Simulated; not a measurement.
Starting cell, hypothetical Pd (simple cubic):

```
CELL_PARAMETERS angstrom
      5.22853     0.00000     0.00000
      2.61426     2.61426     0.00000
      0.00000     0.00000     2.61426
ATOMIC_POSITIONS crystal
  Pd 0.00000 0.00000 0.00000
  Pd 0.50000 0.00000 0.00000
```

A phonon eigenvector at M = (0.5, 0.5, 0.0) is frozen into this cell: atom i moves by Q times the vector below, so Q is the largest atomic displacement, in Å. The cell is held. It is one choice among 2 degenerate patterns. (q is in reciprocal vectors of the primitive cell; the cell shown is doubled to hold the pattern.)

| atom | x | y | z |
|---|---|---|---|
| Pd1 | 0.000 | -1.000 | 0.000 |
| Pd2 | 0.000 | 1.000 | 0.000 |

All values below come from PBE (plane waves to 420 eV, PAW, scalar-relativistic). k mesh 18×18×18 (Γ-centred), Fermi-Dirac smearing 0.05 eV. With partly filled bands, energies and forces of such displacements shift with the k mesh and the smearing. Pd is run without spin polarisation. Pd was placed on the given prototype; in this space group it isn't among the measured cells at hand, so it is a hypothetical phase, unless it forms under other conditions; the measured ambient cells at hand have space group No. 225. Pd was relaxed with its symmetry unable to fall.

```json
[
 {"Q (Å)": "-0.100", "−dE/dQ from forces (eV/Å)": "3.166"},
 {"Q (Å)": "-0.083", "−dE/dQ from forces (eV/Å)": "2.494"},
 {"Q (Å)": "-0.067", "−dE/dQ from forces (eV/Å)": "1.903"},
 {"Q (Å)": "-0.050", "−dE/dQ from forces (eV/Å)": "1.374"},
 {"Q (Å)": "-0.033", "−dE/dQ from forces (eV/Å)": "0.890"},
 {"Q (Å)": "-0.017", "−dE/dQ from forces (eV/Å)": "0.437"},
 {"Q (Å)": "0.000", "−dE/dQ from forces (eV/Å)": "0.000"},
 {"Q (Å)": "0.017", "−dE/dQ from forces (eV/Å)": "-0.437"},
 {"Q (Å)": "0.033", "−dE/dQ from forces (eV/Å)": "-0.890"},
 {"Q (Å)": "0.050", "−dE/dQ from forces (eV/Å)": "-1.374"},
 {"Q (Å)": "0.067", "−dE/dQ from forces (eV/Å)": "-1.903"},
 {"Q (Å)": "0.083", "−dE/dQ from forces (eV/Å)": "-2.494"},
 {"Q (Å)": "0.100", "−dE/dQ from forces (eV/Å)": "-3.166"}
]
```

**Question.** What harmonic wavenumber does the curvature at Q = 0 give?

**Answer.** 183 cm⁻¹. E″ = 26.09 eV/Å², M = Σ mᵢ|uᵢ|² = 212.8 u, ν̃ = 521.5·√(|E″|/M).

(For displaced atoms, the force is minus the slope of the energy, and its curvature is a force constant, which sets phonon frequencies.)
